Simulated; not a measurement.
GaScZnO4:
```
CELL_PARAMETERS angstrom
      3.20863     0.00000     0.00000
     -1.60432     2.77876     0.00000
      0.00000     0.00000    40.00000
ATOMIC_POSITIONS crystal
  O  0.00000 0.00000 0.58515
  Ga 0.33333 0.66667 0.42839
  O  0.33333 0.66667 0.47347
  Zn 0.66667 0.33333 0.58219
  O  0.66667 0.33333 0.52468
  Sc 0.00000 0.00000 0.50507
  O  0.00000 0.00000 0.41485
```
Free-standing layer in the xy plane with vacuum along z and no interaction between images.

Relaxed with r²SCAN+D4. Special points in fractions of this cell's reciprocal vectors: Γ (0.000, 0.000, 0.000); M (0.500, 0.000, 0.000); K (0.333, 0.333, 0.000).

Problem. List the band energies nearest the Fermi level at these points for r²SCAN+D4 in a plane-wave PAW code.

Solution. In eV from the Fermi level; about four levels below and three above (degenerate sets whole), none deeper than 8.9 eV; … stands for higher levels left out; points with the same levels are listed once.

```json
[
 {"k": "Γ", "below": "-2.93 -2.93 -1.94 -0.63", "above": "0.21 0.21 3.13"},
 {"k": "M", "below": "-3.50 -2.75 -1.84 -0.93", "above": "2.73 3.24 …"},
 {"k": "K", "below": "-3.66 -3.33 -2.45 -0.85", "above": "3.28 3.50 …"}
]
```

Space group P3m1 (InGaZnO4 single slab-type). The layer was typed in or built on a layer type; whether it exists free-standing was not checked. Symmetry was held in the r²SCAN+D4 relaxation; whether a distortion lowers the energy is not shown. No spin polarisation was allowed. Scalar-relativistic: spin–orbit coupling is off unless named, which matters more the heavier the elements.

Potentials: the later of the program's two PAW sets.
